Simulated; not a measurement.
Input:

Input:
```yaml
crystal:
  lattice:
    - [4.0232050699, 0.0, 0.0]
    - [0.0, 4.0232050699, 0.0]
    - [0.0, 0.0, 4.0232050699]
  atoms:
    - { symbol: K, position: [0.5, 0.5, 0.5] }
    - { symbol: Ta, position: [0.0, 0.0, 0.0] }
    - { symbol: O, position: [0.0, 0.5, 0.0] }
    - { symbol: O, position: [0.5, 0.0, 0.0] }
    - { symbol: O, position: [0.0, 0.0, 0.5] }
kpoints:
  mp_grid: { grid: [7, 7, 7] }
  band_path:
    path:
      - [[0.0, 0.0, 0.0], [0.0, 0.5, 0.0], [0.5, 0.5, 0.0], [0.0, 0.0, 0.0], [0.5, 0.5, 0.5], [0.0, 0.5, 0.0]]  # Γ-X-M-Γ-R-X
      - [[0.5, 0.5, 0.5], [0.5, 0.5, 0.0]]  # R-M
      - [VBM, CBM]
    npoints: 18
basis: { xc_grid: 2 }
hamiltonian:
  xc: pbe
  pseudopotentials: { paw: { folder: ./paw }, kind: paw }
scf:
  n_extra_bands: 10
  convergence: { dr2_threshold: 0.0000000001 }
  occupations: { method: fixed }
checkpoint: { write: static.run }
output:
  forces: true
  stress: true
  eigenvalues: true
  cutoff_correction: 700 eV
  dos:
    e_range: [-15.0, 12.0]
    de: 0.05
    nscf_kmesh: { grid: [11, 11, 11] }
    projected: { site_lists: { cell: [K, O, Ta] } }
```

Output (shortened):

```
Pseudopotential: K, paw, valence charge 9
Pseudopotential: Ta, paw, valence charge 13
Pseudopotential: O, paw, valence charge 6
Functional definition: PBE
Crystal: 5 atoms, lattice volume = 65.120 Å³
Basis set: ecut = 420 eV, 1309 PW (Γ), exchange–correlation on 54×54×54 points (8 copies of the dense FFT grid, shifted against one another)
Bands: 30, of which v1, the nominal top of the filled ones, is band 20 counted from 1 (19 counted from 0)
Symmetry: 48 space group operations
Space group: Pm-3m (ITA 221), of the structure as read, at distance tolerance 4.0e-5 Å
k-points: 20 of 343
SCF iter   1: F=—  HF=-13179.770227 eV  |F-HF|=—  |Δ(HF+E_count)|=         —  Δρ=5.60e-2  dr2=2.09e0  ethr=3.10e-3  ⟨swp⟩=4.3  Hψ=2439  notcnv=0  defer=133
preconditioner: auto → Resta (q_TF=auto, 2.515 Å⁻¹)
SCF iter   2: F=—  HF=-13179.342456 eV  |F-HF|=—  |Δ(HF+E_count)|=   4.28e-1  Δρ=2.97e-2  dr2=4.89e-1  ethr=3.10e-3  ⟨swp⟩=2.0  Hψ=1055  notcnv=0  defer=144
SCF iter   3: F=—  HF=-13179.274804 eV  |F-HF|=—  |Δ(HF+E_count)|=   6.77e-2  Δρ=1.44e-2  dr2=1.26e-1  ethr=1.22e-3  ⟨swp⟩=2.0  Hψ=891  notcnv=0  defer=147
SCF iter   4: F=—  HF=-13179.257251 eV  |F-HF|=—  |Δ(HF+E_count)|=   1.76e-2  Δρ=4.28e-3  dr2=7.62e-3  ethr=3.14e-4  ⟨swp⟩=2.2  Hψ=857  notcnv=0  defer=151
SCF iter   5: F=—  HF=-13179.259640 eV  |F-HF|=—  |Δ(HF+E_count)|=   2.39e-3  Δρ=5.76e-4  dr2=1.88e-4  ethr=1.91e-5  ⟨swp⟩=2.1  Hψ=794  notcnv=0  defer=153
SCF iter   6: F=—  HF=-13179.259869 eV  |F-HF|=—  |Δ(HF+E_count)|=   2.29e-4  Δρ=1.27e-4  dr2=1.15e-5  ethr=4.70e-7  ⟨swp⟩=2.0  Hψ=861  notcnv=0  defer=140
SCF iter   7: F=—  HF=-13179.258718 eV  |F-HF|=—  |Δ(HF+E_count)|=   1.15e-3  Δρ=2.91e-5  dr2=3.63e-7  ethr=2.87e-8  ⟨swp⟩=2.0  Hψ=896  notcnv=0  defer=111
SCF iter   8: F=—  HF=-13179.258716 eV  |F-HF|=—  |Δ(HF+E_count)|=   2.18e-6  Δρ=5.58e-6  dr2=2.51e-8  ethr=9.08e-10  ⟨swp⟩=2.0  Hψ=804  notcnv=0  defer=82
SCF iter  10: F=-13179.258716 eV  HF=-13179.258716 eV  |F-HF|=1.64e-11  |Δ(HF+E_count)|=   1.58e-9  Δρ=1.82e-7  dr2=1.13e-11  ethr=1.00e-12  ⟨swp⟩=10.6  Hψ=3223  notcnv=0
SCF 1 converged in 10 iterations: F = -13179.258716 eV  dr2 = 1.13e-11
NSCF: frozen V_eff on 20 k-points
NSCF: frozen V_eff on 20 k-points
NSCF: frozen V_eff on 20 k-points
NSCF: frozen V_eff on 20 k-points
NSCF: frozen V_eff on 4 k-points
NSCF: frozen V_eff on 6 k-points
NSCF: frozen V_eff on 6 k-points
NSCF: frozen V_eff on 6 k-points
NSCF: frozen V_eff on 6 k-points
NSCF: frozen V_eff on 3 k-points
NSCF: frozen V_eff on 129 k-points
NSCF: frozen V_eff on 56 k-points
SCF converged after 10 iterations
Free energy (F): -13179.258716 eV
Harris-Foulkes:  -13179.258716 eV  (|F-HF|=1.64e-11)
Internal energy: -13179.258716 eV  (E = F + TS)
E sigma→0 (E₀):  -13179.258716 eV
Estimated correction to a cutoff of 700 eV: -0.011034 eV
Fermi energy:    8.318375 eV
--- Per-component energies (eV) ---
  E_band       = -268.471670
  E_kinetic    = 1147.966067
  E_local      = -2247.680652  (includes V_loc(G=0)·N_el)
  E_nonlocal   = 160.536653
  E_hartree    = 802.830130
  E_xc         = -670.875179
  E_vxc        = -672.332009  (∫ρ·V_xc dr)
  E_paw        = -9575.178524  (= ΣΔE_a)
  E_vpaw       = -262.624388  (= ΣTr[D̂ρ^β])
  E_aug_tail   = 0.002429  (compensation charges beyond the density's cutoff)
  E_ewald      = -2796.859639
  E_smearing   =  0.000000  (= −TS)
  E_closure    = 0.000000  (closes the sum)
  Σ components = -13179.258716   (vs F -13179.258716, Δ=0.00e0)
  [band-id]    e_kinetic+e_local+e_nonlocal+2·e_hartree+e_vxc+e_vpaw+e_augmentation_tail = -268.471641   (vs E_band -268.471670, Δ=2.89e-5)
--- Forces (eV/Å), atoms counted from 1 ---
  atom   1  K      0.00000000     0.00000000     0.00000000
  atom   2  Ta     0.00000000     0.00000000     0.00000000
  atom   3  O      0.00000000     0.00000000     0.00000000
  atom   4  O      0.00000000     0.00000000     0.00000000
  atom   5  O      0.00000000     0.00000000     0.00000000
  max |Σ_I F_I| component: 0.0 eV/Å
--- Stress (GPa, compression-positive) ---
        0.000360       0.000000       0.000000
        0.000000       0.000360       0.000000
        0.000000       0.000000       0.000360
  P = ⅓ Tr σ = 0.0004 GPa (0.004 kbar)
--- Band table (eV; the first three rows and the last of 20) ---
  k-point 0: bands = ["-59.2676", "-25.7353", "-25.7353", "-25.7353", "-18.9565", "-9.0615", "-8.3728", "-8.3728", "-2.4989", "-2.4989", "-2.4989", "5.9594", "5.9594", "5.9594", "7.3552", "7.3552", "7.3552", "7.7392", "7.7392", "7.7392", "10.5449", "10.5449", …
  k-point 1: bands = ["-59.2676", "-25.7500", "-25.7347", "-25.7347", "-18.9520", "-9.0068", "-8.3688", "-8.2715", "-2.4923", "-2.4923", "-2.4751", "5.4737", "5.9423", "5.9423", "7.0606", "7.0606", "7.2251", "7.2690", "7.6484", "7.6484", "10.5715", "11.1287", …
  k-point 2: bands = ["-59.2676", "-25.7826", "-25.7332", "-25.7332", "-18.9420", "-8.9525", "-8.3599", "-7.9420", "-2.4773", "-2.4773", "-2.4210", "4.2101", "5.9077", "5.9077", "6.5060", "6.5060", "6.6277", "7.0850", "7.5731", "7.5731", "10.6328", "12.2583", …
  k-point 19: bands = ["-59.2674", "-25.8011", "-25.8011", "-25.8011", "-18.9083", "-7.6250", "-7.5686", "-7.5686", "-2.7064", "-2.7064", "-2.6688", "3.0946", "3.2610", "3.2610", "4.5545", "4.6335", "4.6335", "8.2678", "8.2678", "8.3184", "14.4075", …
```

Cost: roughly 22 core-seconds on shared cores.

The cell was relaxed with PBE under the symmetry of its start. No spin polarisation was allowed. Scalar-relativistic: spin–orbit coupling is off unless named, which matters more the heavier the elements.

Potentials: the earlier of the program's two PAW sets.

The program is a plane-wave DFT code.
